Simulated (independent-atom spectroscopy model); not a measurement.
**X-ray fluorescence of LuBRh₃**

Material: LuBRh₃, density 11.598 g/cm³ (from a cell in the Crystallography Open Database). Calculated with the Sherman equation for a thick sample under monochromatic light: primary fluorescence only, ideal detector. Only a fixed set of main lines is modelled (Kα, Kβ; from Sc Lℓ, Lη, Lα, Lβ1-4,6,15, Lγ1-3; from Gd Mα and Mβ, which are rough), and Siegbahn partners within 80 eV are merged at their weighted mean. Lines under 1 keV or 0.3 % are left out.

Conditions: 59.54 keV photons, incidence 90°, take-off 30° from the surface.

```tsv
energy (keV)	assignment	relative intensity	depth (μm)
7.650	Lu Lα1,2	0.93	2.2
8.607	Lu Lβ4	0.33	3.0
8.709	Lu Lβ1	0.88	3.1
8.847	Lu Lβ3	0.47	3.2
20.074	Rh Kα2	51.9	13
20.216	Rh Kα1	100.0	13
22.715	Rh Kβ1,3	35.6	18
23.172	Rh Kβ2	6.2	19
```

The depth is the 1/e sampling depth of each line in this geometry.

Problem. How do the shares of the listed intensity compare with the atomic fractions?

Solution. Rh: 98.7 % of the intensity, 60.0 % of the atoms; Lu: 1.3 % of the intensity, 20.0 % of the atoms. Excitation, fluorescence yield and absorption in the matrix differ from line to line. No peak is listed for B (not excited, outside the range or under the cut).
